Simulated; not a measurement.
# Molecular dynamics of Th2OsSi3

Level of theory: DFT, PBE, scalar-relativistic, no spin polarisation; plane waves to 420 eV with PAW datasets, 4×4×4 k-mesh, Gaussian smearing of 0.05 eV. The datasets are the program's generated set soft_2.

The chain of runs began from a structure of the Materials Project database, expanded in volume; all values here are this work's own. Such entries can be computed or ordered models and not known phases.

A 1×1×2 supercell of the relaxed crystal (12 atoms) starts from its ideal positions with Maxwell–Boltzmann velocities for 300 K; NVT with a Langevin thermostat, time step 3.0 fs.

```yaml
crystal:
  lattice:
    - [-2.0422127674, 2.1117208327, 7.2098475262]
    - [2.0422127674, -2.1117208327, 7.2098475262]
    - [4.0844255349, 4.2234416655, -14.4196950523]
  atoms:
    - { symbol: Os, position: [0.1663708508, 0.6663708508, 0.25] }
    - { symbol: Si, position: [0.5832062365, 0.5832062365, 0.0] }
    - { symbol: Si, position: [0.3310728957, 0.8310728957, 0.25] }
    - { symbol: Si, position: [0.4181422531, 0.4181422531, 0.0] }
    - { symbol: Th, position: [0.7482529948, 0.2482529948, 0.25] }
    - { symbol: Th, position: [0.0029527688, 0.0029527688, 0.0] }
    - { symbol: Os, position: [0.1663708508, 0.6663708508, 0.75] }
    - { symbol: Si, position: [0.5832062365, 0.5832062365, 0.5] }
    - { symbol: Si, position: [0.3310728957, 0.8310728957, 0.75] }
    - { symbol: Si, position: [0.4181422531, 0.4181422531, 0.5] }
    - { symbol: Th, position: [0.7482529948, 0.2482529948, 0.75] }
    - { symbol: Th, position: [0.0029527688, 0.0029527688, 0.5] }
basis:
  ecutwfc: 420
  ecutrho_ratio: 4
kpoints:
  mp_grid: { grid: [4, 4, 4] }
hamiltonian:
  xc: pbe
scf:
  occupations: { method: gaussian, width: 0.05 }
output:
  forces: true
  stress: true
  eigenvalues: true
md:
  timestep: 3.0
  n_steps: 30
  ensemble: nvt_langevin
  temperature: 300
  initial_velocities: maxwell_boltzmann
  seed: 988261
```

Launched as:
```sh
dft run input.yaml --threads 8 --pin off --max-ram 12288MiB --backend cpu --events-out ev --progress --plain --runs-dir out
```

How do temperature, potential energy and pressure develop over the first steps?

Kinetic energy flows into the lattice: the temperature goes from 275 K to a minimum of 156 K at 63 fs and stands at 328 K after 90 fs, with the potential energy 25 meV/atom over the start. Starting from the bottom of their wells, the modes swing together and trade kinetic for potential energy, and the thermostat adds or takes energy besides: kinetic plus potential energy has changed by 32 meV/atom at the last step. On so few atoms its random kicks make the temperature jump from step to step. The run is far too short for thermal averages. The temperature counts 3N degrees of freedom, and the pressure holds the kinetic part.

```tsv
t (fs)	T (K)	E_pot − E_pot(0) (meV/atom)	P (GPa)	rms shift (Å)
0.0	275	0.0	0.21	0.000
6.0	294	2.2	0.14	0.020
12.0	215	7.9	0.11	0.039
18.0	176	14.6	0.15	0.055
24.0	163	18.1	0.22	0.064
30.0	175	18.3	0.30	0.070
36.0	242	16.9	0.40	0.075
42.0	230	16.5	0.40	0.080
48.0	225	19.4	0.44	0.088
54.0	198	25.4	0.52	0.099
60.0	157	29.5	0.56	0.106
66.0	181	31.4	0.59	0.111
72.0	198	31.3	0.54	0.113
78.0	236	29.7	0.51	0.113
84.0	288	26.8	0.52	0.112
90.0	328	24.9	0.55	0.114
```

Positions (Å) and forces (eV/Å) at t = 54.0 fs:

```xyz
12
Lattice="-2.042 2.112 7.210 2.042 -2.112 7.210 4.084 4.223 -14.420" Properties=species:S:1:pos:R:3:forces:R:3 pbc="T T T"
Os    2.067   -0.082    2.406   -0.063    0.616   -0.156
Si   -0.027   -0.038    8.360    0.051    0.443    0.656
Si    2.032    0.158    4.756    0.366   -0.318    0.384
Si    0.003    0.077    6.075   -0.208   -0.356   -0.809
Th   -0.024    2.159    3.649   -0.079   -0.113   -0.631
Th   -0.061    0.062    0.022    0.434   -0.579    0.179
Os    4.064    2.135   -4.793    0.148   -0.286   -0.047
Si    2.014    2.109    1.228    0.014   -0.286   -0.018
Si    4.072    2.166   -2.414    0.393   -0.028   -0.156
Si    2.109    1.921   -1.180   -0.792    0.916    0.314
Th    2.104    4.269   -3.669   -0.402    0.056    0.205
Th    2.039    2.083   -7.158    0.136   -0.065    0.079
```

Run time: 3.6 min on 8 threads of Arm Neoverse V2, on a shared host, peak memory 1.6 GiB.

No spin–orbit coupling, a notable omission for heavy elements. The k-mesh is coarse, so small energy differences aren't converged.
